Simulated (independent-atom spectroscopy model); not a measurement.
## X-ray reflectivity of ZnSe / CeO₂ / Zr / CoSi₂ / SiC

Simulated: specular X-ray reflectivity by Parratt recursion with Névot-Croce roughness and Henke factors; no beam divergence or background; θ is the grazing angle of incidence, not 2θ. Photon energy 17479.3 eV; layers from the top.

```
layer  density (g/cm³)  thickness (nm)  roughness of its top (nm)
 ZnSe             4.98            13.6                       0.13
 CeO₂             6.69            10.8                       0.93
   Zr             6.44            5.71                       0.52
CoSi₂             4.77            2.28                       0.76
  SiC             3.21       substrate                       0.12
```

(θ (°), log₁₀ R): (0.060, -0.02), (0.070, -0.03), (0.080, -0.03), (0.090, -0.04), (0.100, -0.05), (0.110, -0.06), (0.120, -0.08), (0.130, -0.10), (0.140, -0.15), (0.150, -0.31), (0.160, -1.10), (0.170, -1.25), (0.180, -0.97), (0.190, -1.23), (0.200, -1.40), (0.210, -1.34), (0.220, -1.42), (0.230, -1.75), (0.240, -2.38), (0.250, -2.42), (0.260, -2.11), (0.270, -2.11), (0.280, -2.39), (0.290, -2.81), (0.300, -2.58), (0.310, -2.26), (0.320, -2.16), (0.330, -2.24), (0.340, -2.48), (0.350, -2.81), (0.360, -2.95), (0.370, -2.86), (0.380, -2.84), (0.390, -2.98), (0.400, -3.20), (0.410, -3.26), (0.420, -3.10), (0.430, -3.00), (0.440, -3.03), (0.450, -3.18), (0.460, -3.32), (0.470, -3.26), (0.480, -3.13), (0.490, -3.08), (0.500, -3.18), (0.510, -3.45), (0.520, -3.84), (0.530, -3.84), (0.540, -3.54), (0.550, -3.40)

The reflectivity stays below one half from 0.15° on. Away from its ends the grid shows 8 minima deeper than 0.02 in log₁₀ R, and log₁₀ R is -3.4 at 0.55°.
